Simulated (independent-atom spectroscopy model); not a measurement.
# Ion backscattering of GdSi₃Ir

Material: GdSi₃Ir, density 8.263 g/cm³ (from a DFT-relaxed cell). Simulated ion backscattering from a thin film (Rutherford cross sections with L'Ecuyer screening, mean atomic weights, no energy loss or resonances); ideal resolution, and atoms about as light as the ion give no peak.

Conditions: 2 MeV ⁴He ions, scattering angle 120°.

```tsv
energy (keV)	assignment	relative intensity	kinematic factor	cross section (b/sr)
1300	Si	9.8	0.6500	0.440
1853	Gd	69.3	0.9265	9.31
1879	Ir	100.0	0.9394	13.4
```

Task: How do the shares of the listed intensity compare with the atomic fractions?

Result: Ir: 55.8 % of the intensity, 20.0 % of the atoms; Gd: 38.7 % of the intensity, 20.0 % of the atoms; Si: 5.5 % of the intensity, 60.0 % of the atoms. The Rutherford cross section grows roughly as Z².
